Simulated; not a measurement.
## Polymorphs of MgGeN3

Level of theory: DFT PBE, scalar-relativistic, plane waves, PAW. All cells share a 420 eV cutoff and Γ-centred k meshes spaced at most about 0.3 Å⁻¹ (2π included). No spin polarisation.

Energies over the elements count from the elements' standard structures at the same level (N₂ as a molecule), with no fitted energy shifts.

These are static total energies at zero pressure. Only the structures computed here compete, so a lower one can exist. Weakly bound directions are ill-defined at this level, which has no dispersion term (Pmm2, P3m1), and this can change margins and order among such cells. Kohn–Sham gaps at this level usually fall short of measured ones.

Invented guesses were relaxed alike, and ends that match in structure were merged. ΔE counts from the first row. Coordination counts N atoms around Ge and Mg (those within 1.25 times the shortest such distance or 1.15 times the sum of covalent radii, 1.27 where that leaves under three; a plus sign parts nearer from farther groups; a slash parts the counts of unlike sites). The ends were matched against large subsets of the Crystallography Open Database and the Materials Project, so a missing match doesn't prove that a structure is unreported.

```
#                                        reached from  type and space group  atoms  Å³/atom      coordination  ΔE (meV/atom)  gap on mesh (eV)  in databases
1  a relaxed cell, shaken at random and relaxed again            P1 (No. 1)     10     15.3      Mg 3+1, Ge 4              0              0.41      no match
2                                  CaMoN3 type (Pmm2)         Pmm2 (No. 25)     10     17.5        Mg 4, Ge 5             87              1.33      no match
3                 a cell proposed by chemical analogy        P3m1 (No. 156)     10     10.4  Mg 3+3, Ge 3+3/6            251              0.08      no match
4                                   MgPS3 type (C2/m)         C2/m (No. 12)     10     13.3        Mg 6, Ge 4            258              0.85      no match
```

The lowest: Space group P1 (No. 1), triclinic, a = 3.217 Å, b = 5.159 Å, c = 9.387 Å, α = 79.8°, β = 89.7°, γ = 90.0°. Mg on its first site has 3 N at 2.00–2.04 Å and 1 N at 2.38 Å; around Mg on its second site lie 3 N at 2.00–2.04 Å and 1 N at 2.41 Å; Ge on its first site is surrounded by 4 N at 1.88–1.92 Å; Ge on its second site is surrounded by 4 N at 1.88–1.92 Å; around N on its first site lie 2 Ge at 1.88–1.92 Å and 2 Mg at 2.00 Å; 5 more sites not described. Its energy over the elements is −0.187 eV/atom. A negative formation energy is needed for stability but isn't enough: competing phases decide. An observed structure of this formula, if there is one, may be missing.

```cif
data_structure
_symmetry_space_group_name_H-M 'P 1'
_symmetry_Int_Tables_number 1
_cell_length_a 3.2174
_cell_length_b 5.1593
_cell_length_c 9.3866
_cell_angle_alpha 79.758
_cell_angle_beta 89.748
_cell_angle_gamma 89.995
_cell_volume 153.33
loop_
_atom_site_label
_atom_site_type_symbol
_atom_site_fract_x
_atom_site_fract_y
_atom_site_fract_z
_atom_site_occupancy
Mg1 Mg 0.01265 0.44314 0.29763 1
Mg2 Mg 0.00799 0.82079 0.67797 1
Ge1 Ge 0.51166 0.92228 0.38281 1
Ge2 Ge 0.50886 0.35468 0.59311 1
N1 N 0.50924 0.99676 0.57632 1
N2 N 0.00761 0.42253 0.68823 1
N3 N 0.01060 0.76024 0.93815 1
N4 N 0.51134 0.55376 0.39928 1
N5 N 0.01289 0.05208 0.28700 1
N6 N 0.01189 0.67375 0.05478 1
```

The second: Space group Pmm2 (No. 25), orthorhombic, a = 3.357 Å, b = 4.257 Å, c = 12.249 Å. Mg on its first site is surrounded by 4 N at 2.03–2.13 Å and 4 Ge at 2.87 Å; Mg on its second site is surrounded by 4 N at 2.03–2.13 Å and 4 Ge at 2.87 Å; Ge on its first site has 3 N at 1.88–1.97 Å, 2 N at 2.14 Å and 4 Mg at 2.87 Å; N on a site of symmetry mm2 has 1 Ge at 1.88 Å, 2 Mg at 2.03 Å and 2 Ge at 2.14 Å; 5 more sites not described. Counting N atoms around Ge and Mg, the first has Mg 3+1, Ge 4 and the second has Mg 4, Ge 5. The first and the second both hold N–N pairs as short as in free N₂ molecules. Cells relaxed within their symmetry can be saddle points.

Space group Pmm2 (No. 25). a = 3.357 Å, b = 4.257 Å, c = 12.249 Å, α = 90.00°, β = 90.00°, γ = 90.00°
```json
{"atom": "Mg", "site": "1d", "symmetry": "mm2", "x": "0.5000", "y": "0.5000", "z": "0.6648"}
{"atom": "Mg", "site": "1c", "symmetry": "mm2", "x": "0.5000", "y": "0.0000", "z": "0.3412"}
{"atom": "Ge", "site": "1a", "symmetry": "mm2", "x": "0.0000", "y": "0.0000", "z": "0.5881"}
{"atom": "Ge", "site": "1b", "symmetry": "mm2", "x": "0.0000", "y": "0.5000", "z": "0.4180"}
{"atom": "N", "site": "1a", "symmetry": "mm2", "x": "0.0000", "y": "0.0000", "z": "0.4343"}
{"atom": "N", "site": "1d", "symmetry": "mm2", "x": "0.5000", "y": "0.5000", "z": "0.3342"}
{"atom": "N", "site": "2g", "symmetry": "m..", "x": "0.0000", "y": "0.6294", "z": "0.0402"}
{"atom": "N", "site": "1b", "symmetry": "mm2", "x": "0.0000", "y": "0.5000", "z": "0.5717"}
{"atom": "N", "site": "1c", "symmetry": "mm2", "x": "0.5000", "y": "0.0000", "z": "0.6719"}
```

Some structure types and database cells were kept out of the candidates from the start, so a known form may be missing.
